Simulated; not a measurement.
Input:

SnTe (rock salt)

```
SnTe
1.0
    0.00000     3.20463     3.20463
    3.20463     0.00000     3.20463
    3.20463     3.20463     0.00000
Te Sn
1 1
Direct
  0.00000   0.00000   0.00000
  0.50000   0.50000   0.50000
```

In each cell atom 2 (Sn, nearest neighbour Te at 3.205 Å; its periodic images, 4.5 Å or more away, move with it) moves by s·(0.000, 0.000, 1.000) (along Cartesian z), the rest being held.

These are PBE (plane waves to 420 eV, PAW, scalar-relativistic) values and carry that method's errors. k mesh 10×10×10 (Γ-centred), Fermi-Dirac smearing 0.05 eV. The energy includes the smearing's −TS. SnTe was relaxed with its symmetry unable to fall. Spin-orbit coupling is left out, though Te is heavy. The PAW data are the program's earlier set. ΔE is measured from the undisplaced structure.

The scan covers s from -0.320 to 0.320 Å in 11 points.

### Question
Is the energy the same for equal positive and negative displacements?

### Answer
Even: the same for both signs. With its periodic images moving along, the atom's site symmetry in this cell is m-3m.

### Question
What force acts on the atom along the line at s = -0.320 Å?

### Answer
0.428 eV/Å.

### Question
What is the energy change at s = 0.320 Å?

### Answer
31.1 meV/cell.

(For displaced atoms, the force is minus the slope of the energy, and its curvature is a force constant, which sets phonon frequencies.)
